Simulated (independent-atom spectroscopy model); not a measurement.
X-ray reflectivity of Be / Si

Calculated: specular X-ray reflectivity by Parratt recursion with Névot-Croce roughness and Henke factors; no beam divergence or background; θ is the grazing angle of incidence, not 2θ. Photon energy 8047.8 eV; layers from the top.

```
layer  density (g/cm³)  thickness (nm)  roughness of its top (nm)
   Be             1.59            3.67                       0.82
   Si             2.33       substrate                       0.92
```

(θ (°), log₁₀ R): (0.100, -0.01), (0.150, -0.01), (0.200, -0.03), (0.250, -0.93), (0.300, -1.61), (0.350, -2.11), (0.400, -2.57), (0.450, -3.01), (0.500, -3.47), (0.550, -3.97), (0.600, -4.47), (0.650, -4.70), (0.700, -4.62), (0.750, -4.50), (0.800, -4.44), (0.850, -4.43), (0.900, -4.45), (0.950, -4.50), (1.000, -4.57), (1.050, -4.67), (1.100, -4.77), (1.150, -4.90), (1.200, -5.03), (1.250, -5.18), (1.300, -5.35), (1.350, -5.53), (1.400, -5.72), (1.450, -5.93), (1.500, -6.15), (1.550, -6.39), (1.600, -6.64), (1.650, -6.91), (1.700, -7.17), (1.750, -7.41), (1.800, -7.61), (1.850, -7.75), (1.900, -7.83), (1.950, -7.90), (2.000, -7.97), (2.050, -8.04), (2.100, -8.13), (2.150, -8.24), (2.200, -8.36), (2.250, -8.49), (2.300, -8.64), (2.350, -8.80), (2.400, -8.98)

The reflectivity stays below one half from 0.25° on. Away from its ends the grid shows 1 minimum deeper than 0.02 in log₁₀ R, and log₁₀ R is -9.0 at 2.4°.
